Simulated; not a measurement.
Task: Free-standing sheets of B2C, buckled pentagonal (penta-graphene)-type layer and BrGe, capped honeycomb (chair)-type layer are relaxed with r²SCAN+D4 in a plane-wave PAW code, and their levels computed with HSE06. Aligned at the vacuum level, what band offsets and what type of junction result?

Result: B2C: VBM -5.41, CBM -3.00 eV; BrGe: VBM -6.16, CBM -5.29 eV. Valence offset 0.75 eV (B2C higher), conduction offset 2.30 eV (BrGe lower): type II (staggered).

Natural alignment of Kohn–Sham levels: no interface dipole, strain or quasiparticle shift.

All cells were relaxed under the symmetry of their starts (and spin orders); stability against distortions was not tested throughout. Scalar-relativistic: spin–orbit coupling is off unless named, which matters more the heavier the elements. Constructed layers (a layer type filled with these elements): B2C, buckled pentagonal (penta-graphene)-type layer; BrGe, capped honeycomb (chair)-type layer.

Potentials: the later of the program's two PAW sets.

Edges and masses are those of Kohn–Sham bands, whose gap is no quasiparticle gap.
